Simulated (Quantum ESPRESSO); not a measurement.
## Electric field gradients in LiBH4 (changed cell)

```xyz
12
Lattice="4.2028 0.0000 0.0000 -2.1014 3.6397 0.0000 0.0000 0.0000 7.4201" Properties=species:S:1:pos:R:3 pbc="T T T"
Li     0.0000     2.4265     0.8455
Li     2.1014     1.2132     4.5556
B      0.0000     2.4265     4.0142
B      2.1014     1.2132     0.3042
H      0.0000     2.4265     2.7549
H      2.1014     1.2132     6.4650
H      0.0000     1.2751     4.3881
H      3.0985     0.6375     0.6781
H      0.9972     3.0022     4.3881
H      2.1014     2.3647     0.6781
H     -0.9972     3.0022     4.3881
H      1.1042     0.6375     0.6781
```
The cell was made here from a computed Materials Project entry: B3 and its equivalents moved by 0.04 Å along (0.00, 0.00, 1.00), space group kept. The parent is LiBH4 in P6₃mc; whether this form has been observed was not checked. Stability against distortions was not tested.

Convention: |Vzz| is the largest principal value, η_Q = (Vxx − Vyy)/Vzz, |C_Q| = |eQVzz/h|. Cores are frozen. Against all-electron runs on small test molecules, this scheme's |Vzz| missed by +19 % on B, −3 to +1 % on H. The structure is static (0 K, no zero-point motion).

Quadrupole moments taken as inputs (sizes, barn, from the tables of PySCF and pymatgen): ⁷Li 0.0401, ¹¹B 0.0406, ²H 0.00286.

**Question.** What do the calculations give at each independent site (field gradients by the PAW reconstruction of the field gradient on a scalar-relativistic PBE ground state (a modified build of Quantum ESPRESSO, JTH datasets), 30 Ha, k-mesh 6×6×3 through Γ)?

**Answer.** 
```
site                            site symmetry  Vzz (10²¹ V/m²)   η_Q       ∣C_Q∣ (MHz)
------------------------------  -------------  ---------------  ----  ----------------
Li (atoms 1, 2)                            3m        under 0.2     –  under 0.19 (⁷Li)
B (atoms 3, 4)                             3m             0.45  0.00        0.44 (¹¹B)
H1 (atoms 5, 6)                            3m             1.81  0.00         0.13 (²H)
H2 (atoms 7, 8, 9, 10, 11, 12)              m             1.80  0.17         0.12 (²H)
```
